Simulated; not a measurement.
GaAs:
```yaml
crystal:
  lattice:
    - [0.00000, 2.80133, 2.80133]
    - [2.80133, 0.00000, 2.80133]
    - [2.80133, 2.80133, 0.00000]
  atoms:
    - { symbol: Ga, position: [0.00000, 0.00000, 0.00000] }
    - { symbol: As, position: [0.75000, 0.75000, 0.75000] }
```

x, y and z are the axes in which the lattice vectors are written.

Problem. Give the high-frequency dielectric tensor and the Born effective charge tensors of the independent atoms from DFPT, LDA in a plane-wave PAW code.

Solution. 
ε∞:
```
14.0  0.00  0.00
0.00  14.0  0.00
0.00  0.00  14.0
```
Z* of atom 1 (Ga), rows: field, columns: displacement, in e:
```
2.06  0.00  0.00
0.00  2.06  0.00
0.00  0.00  2.06
```
Z* of atom 2 (As), rows: field, columns: displacement, in e:
```
-2.06   0.00   0.00
 0.00  -2.06   0.00
 0.00   0.00  -2.06
```

Space group F-43m (zinc blende). Symmetry was held in the LDA relaxation. Scalar-relativistic: spin–orbit coupling is off unless named, which matters more the heavier the elements.

Potentials: the earlier of the program's two PAW sets. The files were generated under PBE; for other functionals the program regenerates the frozen cores, and for LDA and PBEsol the local potential too.
